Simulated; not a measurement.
Input:

Input:
```yaml
crystal:
  lattice:
    - [0.0, 2.299779503, 2.299779503]
    - [2.299779503, 0.0, 2.299779503]
    - [2.299779503, 2.299779503, 0.0]
  atoms:
    - { symbol: Ce, position: [0.0, 0.0, 0.0] }
kpoints:
  mp_grid: { grid: [15, 15, 15] }
basis: { xc_grid: 2 }
hamiltonian:
  xc: pbe
  dispersion: d3bj
  pseudopotentials: { kind: paw }
scf:
  occupations: { method: gaussian, width: 0.1 }
relax:
  f_tol: 0.01
  max_steps: 60
  cell: { stress_tol: 0.008 }
output: { eigenvalues: true }
```

Output (shortened):

```
Pseudopotential: Ce, paw, valence charge 12
Functional definition: PBE
Crystal: 1 atoms, lattice volume = 24.327 Å³
Basis set: ecut = 420 eV, 531 PW (Γ), exchange–correlation on 48×48×48 points (8 copies of the dense FFT grid, shifted against one another)
Bands: 16, of which v1, the nominal top of the filled ones, is band 6 counted from 1 (5 counted from 0)
Symmetry: 48 space group operations
Space group: Fm-3m (ITA 225), of the structure as read, at distance tolerance 2.9e-5 Å
k-points: 120 of 3375
SCF iter   1: F=—  HF=-6576.169007 eV  |F-HF|=—  |Δ(HF+E_count)|=         —  Δρ=1.31e-2  dr2=2.90e-2  ethr=1.77e-3  ⟨swp⟩=5.8  Hψ=11221  notcnv=0
preconditioner: auto → none
SCF iter   2: F=—  HF=-6576.172425 eV  |F-HF|=—  |Δ(HF+E_count)|=   3.42e-3  Δρ=8.74e-3  dr2=1.41e-2  ethr=2.42e-4  ⟨swp⟩=1.1  Hψ=2899  notcnv=0
SCF iter   3: F=—  HF=-6576.172989 eV  |F-HF|=—  |Δ(HF+E_count)|=   5.64e-4  Δρ=8.36e-4  dr2=1.67e-4  ethr=1.17e-4  ⟨swp⟩=2.0  Hψ=2541  notcnv=0
SCF iter   4: F=—  HF=-6576.172955 eV  |F-HF|=—  |Δ(HF+E_count)|=   3.35e-5  Δρ=7.66e-5  dr2=1.59e-6  ethr=1.40e-6  ⟨swp⟩=1.9  Hψ=2023  notcnv=0
SCF iter   5: F=—  HF=-6576.172953 eV  |F-HF|=—  |Δ(HF+E_count)|=   2.86e-6  Δρ=2.24e-5  dr2=7.75e-8  ethr=1.33e-8  ⟨swp⟩=2.3  Hψ=2356  notcnv=0
SCF iter   6: F=-6576.172953 eV  HF=-6576.172953 eV  |F-HF|=6.37e-12  |Δ(HF+E_count)|=   2.20e-9  Δρ=1.39e-6  dr2=3.01e-10  ethr=6.46e-10  ⟨swp⟩=7.6  Hψ=9637  notcnv=0
SCF 1 converged in 6 iterations: F = -6576.172953 eV  dr2 = 3.01e-10
relax step   1: F+E_penalty+E_count = -6576.17295255 eV  Δ(F+E_penalty+E_count) = +0.000e0 eV  max|allowed force component| = 0.000e0 eV/Å  Δτ_max = 0.0000 Å  P = -0.219 GPa  Ω = 24.327 Å³  (6 SCF iters, dr2 threshold 1.00e-7 eV, accepted)
Crystal: 1 atoms, lattice volume = 24.215 Å³
Basis set: ecut = 420 eV, 459 PW (Γ), exchange–correlation on 48×48×48 points (8 copies of the dense FFT grid, shifted against one another)
iter 1 solved again at ethr=2.73e-6 eV; its pass at ethr=3.10e-3 eV (dr2=3.28e-4 eV) is discarded
SCF iter   1: F=—  HF=-6576.173090 eV  |F-HF|=—  |Δ(HF+E_count)|=         —  Δρ=1.16e-3  dr2=3.50e-4  ethr=2.73e-6  ⟨swp⟩=1.1  Hψ=11032  notcnv=0
preconditioner: auto → none
SCF iter   2: F=—  HF=-6576.173052 eV  |F-HF|=—  |Δ(HF+E_count)|=   3.85e-5  Δρ=5.89e-4  dr2=8.82e-5  ethr=2.73e-6  ⟨swp⟩=1.0  Hψ=1920  notcnv=0
SCF iter   3: F=—  HF=-6576.173040 eV  |F-HF|=—  |Δ(HF+E_count)|=   1.12e-5  Δρ=2.52e-5  dr2=1.02e-7  ethr=7.35e-7  ⟨swp⟩=1.1  Hψ=1926  notcnv=0
iter 4 did not close the SCF: its close was put off for the readings that it lacked (scf_convergence_deferred on its scf_iter line)
SCF iter   4: F=-6576.173040 eV  HF=-6576.173040 eV  |F-HF|=2.46e-8  |Δ(HF+E_count)|=   9.60e-8  Δρ=1.48e-5  dr2=3.18e-8  ethr=8.50e-10  ⟨swp⟩=2.1  Hψ=2638  notcnv=0
iter 5 did not close the SCF: its close was put off for the readings that it lacked (scf_convergence_deferred on its scf_iter line)
SCF iter   5: F=-6576.173040 eV  HF=-6576.173040 eV  |F-HF|=1.48e-10  |Δ(HF+E_count)|=   5.46e-9  Δρ=1.66e-6  dr2=2.87e-10  ethr=2.65e-10  ⟨swp⟩=1.0  Hψ=1931  notcnv=0
SCF iter   6: F=-6576.173040 eV  HF=-6576.173040 eV  |F-HF|=1.27e-11  |Δ(HF+E_count)|=  8.19e-11  Δρ=3.69e-7  dr2=1.70e-11  ethr=2.39e-12  ⟨swp⟩=2.1  Hψ=5569  notcnv=0
SCF 2 converged in 6 iterations: F = -6576.173040 eV  dr2 = 1.70e-11
relax step   2: F+E_penalty+E_count = -6576.17304030 eV  Δ(F+E_penalty+E_count) = -8.775e-5 eV  max|allowed force component| = 0.000e0 eV/Å  Δτ_max = 0.0000 Å  P = -0.004 GPa  Ω = 24.215 Å³  energy of the carried Pulay correction = +9.262e-6 eV  (6 SCF iters, …
Crystal: 1 atoms, lattice volume = 24.215 Å³
iter 1 solved again at ethr=1.51e-8 eV; its pass at ethr=3.10e-3 eV (dr2=1.81e-6 eV) is discarded
SCF iter   1: F=—  HF=-6576.173028 eV  |F-HF|=—  |Δ(HF+E_count)|=         —  Δρ=4.06e-6  dr2=5.12e-10  ethr=1.51e-8  ⟨swp⟩=4.0  Hψ=16176  notcnv=0
preconditioner: auto → none
SCF iter   2: F=—  HF=-6576.173028 eV  |F-HF|=—  |Δ(HF+E_count)|=   7.97e-9  Δρ=1.80e-6  dr2=1.06e-10  ethr=4.26e-12  ⟨swp⟩=3.1  Hψ=3206  notcnv=0
SCF iter   3: F=—  HF=-6576.173028 eV  |F-HF|=—  |Δ(HF+E_count)|=  2.66e-10  Δρ=2.53e-7  dr2=8.62e-12  ethr=8.80e-13 (applied; sched 1.00e-12)  ⟨swp⟩=2.0  Hψ=2638  notcnv=0
SCF iter   4: F=—  HF=-6576.173028 eV  |F-HF|=—  |Δ(HF+E_count)|=  2.73e-12  Δρ=8.12e-8  dr2=1.37e-12  ethr=7.18e-14 (applied; sched 1.00e-12)  ⟨swp⟩=1.2  Hψ=2042  notcnv=0
iter 5 did not close the SCF: its close was put off for the readings that it lacked (scf_convergence_deferred on its scf_iter line)
SCF iter   5: F=-6576.173028 eV  HF=-6576.173028 eV  |F-HF|=1.82e-12  |Δ(HF+E_count)|=  2.73e-12  Δρ=4.26e-9  dr2=2.43e-15  ethr=1.14e-14 (applied; sched 1.00e-12)  ⟨swp⟩=1.6  Hψ=2122  notcnv=0
iter 6 did not close the SCF: its close was put off for the readings that it lacked (scf_convergence_deferred on its scf_iter line)
SCF iter   6: F=-6576.173028 eV  HF=-6576.173028 eV  |F-HF|=1.82e-12  |Δ(HF+E_count)|=  2.73e-12  Δρ=1.44e-9  dr2=3.44e-16  ethr=2.13e-15 (applied; sched 1.00e-12)  ⟨swp⟩=1.0  Hψ=1924  notcnv=0
iter 7 did not close the SCF: its close was put off for the readings that it lacked (scf_convergence_deferred on its scf_iter line)
SCF iter   7: F=-6576.173028 eV  HF=-6576.173028 eV  |F-HF|=0.00e0  |Δ(HF+E_count)|=  4.55e-12  Δρ=2.05e-10  dr2=8.65e-18  ethr=2.13e-15 (applied; sched 1.00e-12)  ⟨swp⟩=1.0  Hψ=1920  notcnv=0
iter 8 did not close the SCF: its close was put off for the readings that it lacked (scf_convergence_deferred on its scf_iter line)
SCF iter   8: F=-6576.173028 eV  HF=-6576.173028 eV  |F-HF|=0.00e0  |Δ(HF+E_count)|=  9.09e-13  Δρ=1.21e-11  dr2=0.0  ethr=2.13e-15 (applied; sched 1.00e-12)  ⟨swp⟩=1.0  Hψ=1920  notcnv=0
SCF iter   9: F=-6576.173028 eV  HF=-6576.173028 eV  |F-HF|=2.73e-12  |Δ(HF+E_count)|=  1.82e-12  Δρ=1.78e-11  dr2=0.0  ethr=1.00e-12  ⟨swp⟩=2.2  Hψ=4776  notcnv=0
SCF 3 converged in 9 iterations: F = -6576.173028 eV  dr2 = 0.0
relax step   3: F+E_penalty+E_count = -6576.17302832 eV  Δ(F+E_penalty+E_count) = +1.198e-5 eV  max|allowed force component| = 0.000e0 eV/Å  Δτ_max = 0.0000 Å  P = -0.003 GPa  Ω = 24.215 Å³  stress off target by 3.30e-3 GPa  SCF on the basis re-selected at …
basis re-selected at this cell: Δ(F+E_penalty+E_count) = +1.198e-5 eV, ΔP = +0.001 GPa vs the last step
SCF converged after 9 iterations
Stability not checked: this state was not tested for a lower state beside it, because too few of the mixer's solves of this state at the end of the SCF gave a …
Free energy (F): -6576.173028 eV
Harris-Foulkes:  -6576.173028 eV  (|F-HF|=2.73e-12)
Internal energy: -6576.163955 eV  (E = F + TS)
E sigma→0 (E₀):  -6576.168491 eV
Entropy (-TS):   -0.009074 eV (-9.074 meV/atom)
Fermi energy:    18.095803 eV
--- Per-component energies (eV) ---
  E_band       = 40.940804
  E_kinetic    = 376.277791
  E_local      = -264.858708  (includes V_loc(G=0)·N_el)
  E_nonlocal   = -40.985744
  E_hartree    = 93.055795
  E_xc         = -225.197345
  E_vxc        = -250.676332  (∫ρ·V_xc dr)
  E_paw        = -5478.798552  (= ΣΔE_a)
  E_vpaw       = 35.072207  (= ΣTr[D̂ρ^β])
  E_aug_tail   = 0.000000  (compensation charges beyond the density's cutoff)
  E_ewald      = -1035.059177
  E_disp       = -0.598016  (pairwise vdW)
  E_smearing   = -0.009074  (= −TS)
  E_closure    = 0.000000  (closes the sum)
  Σ components = -6576.173028   (vs F -6576.173028, Δ=0.00e0)
  [band-id]    e_kinetic+e_local+e_nonlocal+2·e_hartree+e_vxc+e_vpaw+e_augmentation_tail = 40.940804   (vs E_band 40.940804, Δ=-1.61e-9)
--- Forces (eV/Å), atoms counted from 1 ---
  atom   1  Ce     0.00000000     0.00000000     0.00000000
  max |Σ_I F_I| component: 0.0 eV/Å
--- Stress (GPa, compression-positive) ---
       -0.003301       0.000000       0.000000
        0.000000      -0.003301       0.000000
        0.000000       0.000000      -0.003301
  P = ⅓ Tr σ = -0.0033 GPa (-0.033 kbar)
--- Band table (eV; the first three rows and the last of 120) ---
  k-point 0: bands = ["-16.8172", "2.4470", "2.4470", "2.4470", "15.4749", "17.7655", "18.4842", "18.4842", "18.4842", "19.3803", "19.3803", "19.3803", "19.7611", "19.7611", "19.7611", "23.5464"]
  k-point 1: bands = ["-16.7889", "2.2558", "2.4262", "2.4262", "15.7037", "17.6935", "18.4624", "18.4918", "18.4918", "19.2023", "19.2023", "19.3815", "19.7937", "20.0219", "20.0219", "23.4531"]
  k-point 2: bands = ["-16.7078", "1.7435", "2.3682", "2.3682", "16.2367", "17.5913", "18.3995", "18.5150", "18.5150", "18.9936", "18.9936", "19.3848", "19.9065", "20.4103", "20.4103", "23.2975"]
  k-point 119: bands = ["-15.8600", "-0.0375", "0.1112", "1.0644", "16.6835", "17.9803", "18.2247", "18.3129", "18.8440", "18.8756", "19.0990", "19.2587", "19.8128", "20.4130", "22.8088", "27.5248"]
--- Relaxed structure (2 steps of the walk, 2 accepted, 1 SCFs on fresh bases) ---
  F+E_penalty+E_count = -6576.17302832 eV   max|allowed force component| = 0.000e0 eV/Å   (the final SCF, on the basis selected at the relaxed cell)
  cell:  # Å, volume = 24.2145 Å³
    - [0.0, 2.2962300490430096, 2.2962300490430096]
    - [2.2962300490430096, 0.0, 2.2962300490430096]
    - [2.2962300490430096, 2.2962300490430096, 0.0]
  atoms:
    - { symbol: Ce, position: [0.0, 0.0, 0.0] }
```

Cost: very roughly 9 core-seconds on shared cores.

The PBE+D3(BJ) relaxation kept the symmetry of its start. The run is not spin-polarised. The 4f shell is in the valence. No Hubbard U is applied. The pairwise dispersion correction was not fitted to metals. Scalar-relativistic: spin–orbit coupling is off unless named, which matters more the heavier the elements.

Potentials: the later of the program's two PAW sets.

The program is a plane-wave DFT code.
